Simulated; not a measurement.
PdSb₂:
```
CELL_PARAMETERS angstrom
      6.69342     0.00000     0.00000
      0.00000     6.69342     0.00000
      0.00000     0.00000    26.00000
ATOMIC_POSITIONS crystal
  Pd 0.00000 0.00000 0.50000
  Pd 0.50000 0.50000 0.50000
  Sb 0.14175 0.64175 0.50000
  Sb 0.85825 0.35825 0.50000
  Sb 0.64175 0.85825 0.50000
  Sb 0.35825 0.14175 0.50000
```
Free-standing layer in the xy plane with vacuum along z and no interaction between images.

Relaxed with r²SCAN+D4. Special points in fractions of this cell's reciprocal vectors: M (0.500, 0.500, 0.000); Γ (0.000, 0.000, 0.000); X (0.000, 0.500, 0.000).

Question: List the band energies nearest the valence-band maximum at these points for the unnamed program at the r²SCAN+D4 with spin–orbit coupling level (PAW).

Answer: In eV from the valence-band maximum; about four levels below and three above (degenerate sets whole), none deeper than 8.9 eV; points with the same levels are listed once.

```tsv
k	below	above
M	-0.01 -0.01 -0.01 -0.01	0.39 0.39 0.39 0.39
Γ	-1.32 -1.32 -0.19 -0.19	0.73 0.73 1.88 1.88
X	-0.56 -0.56 -0.56 -0.56	1.47 1.47 1.47 1.47
```

Space group P4/mbm (planar pentagonal (Cairo)-type). The layer was typed in or built on a layer type; whether it exists free-standing was not checked. It is flat by the symmetry kept. The cell was relaxed with r²SCAN+D4 under the symmetry of its start; whether a distortion lowers the energy is not shown. No spin polarisation was allowed.

Potentials: the later of the program's two PAW sets.
